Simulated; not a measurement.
The relaxed structure here is a generated cell of SiW3: the first start was made by placing the elements on the sites of a structure type, and the end was not matched to a known phase here, so it may be hypothetical.

One stationary structure of SiW$_{3}$. Calculation: r2SCAN (plane waves to 500 eV, PAW, scalar-relativistic).

```xyz
4
Lattice="-1.8581 1.8581 4.3644 1.8581 -1.8581 4.3644 1.8581 1.8581 -4.3644" Properties=species:S:1:pos:R:3 pbc="T T T"
W      0.0000     0.0000     4.3644
W      0.0000     1.8581     2.1822
W      1.8581     0.0000     2.1822
Si     0.0000     0.0000     0.0000
```

Q: Determine the symmetry and give the standard cell with its independent sites.

A: Space group I4/mmm (No. 139); a = b = 3.716 Å, c = 8.729 Å, α = β = γ = 90.00°

```csv
atom,site,symmetry,x,y,z
W,2b,4/mmm,0.0000,0.0000,0.5000
W,4d,-4m2,0.0000,0.5000,0.2500
Si,2a,4/mmm,0.0000,0.0000,0.0000
```

This is the AFLOW prototype A3B_tI8_139_bd_a (D0_22, as in TiAl3).

Q: Give the shortest distances between elements (the closest pairs, up to four, under 3.6 Å).

A: W–W 2.63 Å; Si–W 2.63 Å.

```yaml
volume_per_atom: 15.07 Å³
band_gap: zero (metallic)
Density of states at the Fermi level: about 0.43 states/eV/atom (0.05 eV Fermi–Dirac broadening, 18×18×18 k-mesh)
```

No spin polarisation in the result.

The run could not lose the symmetry of its start, so the end can be a saddle point.

All atoms sit on sites fixed by symmetry, so only the cell could relax.
